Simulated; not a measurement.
LiNbO3:
Space group R-3, hexagonal axes (No. 148); a = b = 5.2090 Å, c = 14.2176 Å, α = β = 90.00°, γ = 120.00°

| atom | site | symmetry | x | y | z |
|---|---|---|---|---|---|
| Li | 6c | 3. | 0.0000 | 0.0000 | 0.3568 |
| Nb | 6c | 3. | 0.0000 | 0.0000 | 0.1438 |
| O | 18f | 1 | 0.3173 | 0.0289 | 0.2444 |
(The calculation used a cell of 10 atoms; values per cell refer to that cell.)

This is the r²SCAN-relaxed structure.

Problem. All from the unnamed program at the r²SCAN level (PAW), unless another level is named. Predict the Bader charges.

Solution. Li +0.92, Nb +2.80, O -1.24 e.

The first step of the workflow began from a Materials Project structure, measured or hypothetical; the Crystallography Open Database files this formula in space group No. 148, but the cells were not matched. It is not the phase usual at ambient conditions (space group No. 161). Symmetry was held in the r²SCAN relaxation; its stability against distortions is not shown here. The run is not spin-polarised.

Potentials: the later of the program's two PAW sets.
